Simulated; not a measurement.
GaAs:
```cif
data_As2Ga2
_chemical_formula_sum 'Ga2 As2'
_space_group_name_H-M_alt 'P63mc'
_space_group_IT_number 186
_space_group_name_Hall 'P 6c -2c'
_cell_length_a 3.94799
_cell_length_b 3.94799
_cell_length_c 6.51033
_cell_angle_alpha 90.000
_cell_angle_beta 90.000
_cell_angle_gamma 120.000
loop_
_atom_site_label
_atom_site_type_symbol
_atom_site_symmetry_multiplicity
_atom_site_Wyckoff_symbol
_atom_site_fract_x
_atom_site_fract_y
_atom_site_fract_z
_atom_site_occupancy
Ga1 Ga 2 b 0.33333 0.66667 0.00006 1
As1 As 2 b 0.33333 0.66667 0.37394 1
```

Relaxed at zero pressure with LDA (plane waves, PAW).

Task: The volume is lowered by 3 % and shape and atoms relax at that volume. What pressure results, and how do the axes share the change?

Result: 2.4 GPa; a -1.0 %, b -1.0 %, c -0.9 %; the energy rises by 5 meV/atom.

Task: The gap sampled on the k-mesh is 0.50 eV before. And after?

Result: 0.72 eV.

Task: Give the new structure.

Result: 
Space group P6₃mc (No. 186); a = b = 3.907 Å, c = 6.449 Å, α = β = 90.00°, γ = 120.00°

| atom | site | symmetry | x | y | z |
|---|---|---|---|---|---|
| Ga | 2b | 3m. | 0.3333 | 0.6667 | 0.0002 |
| As | 2b | 3m. | 0.3333 | 0.6667 | 0.3738 |

The phase is kept; no other phase was compared at this pressure.

Space group P6_3mc (wurtzite). The first step of the workflow began from a Materials Project structure, measured or hypothetical; the Crystallography Open Database copy checked does not list it. It is not the phase usual at ambient conditions (space group No. 216). The cell was relaxed with LDA under the symmetry of its start; phonons on a q-mesh show no instability. Scalar-relativistic: spin–orbit coupling is off unless named, which matters more the heavier the elements.

Potentials: the earlier of the program's two PAW sets. The files were generated under PBE; for other functionals the program regenerates the frozen cores, and for LDA and PBEsol the local potential too.
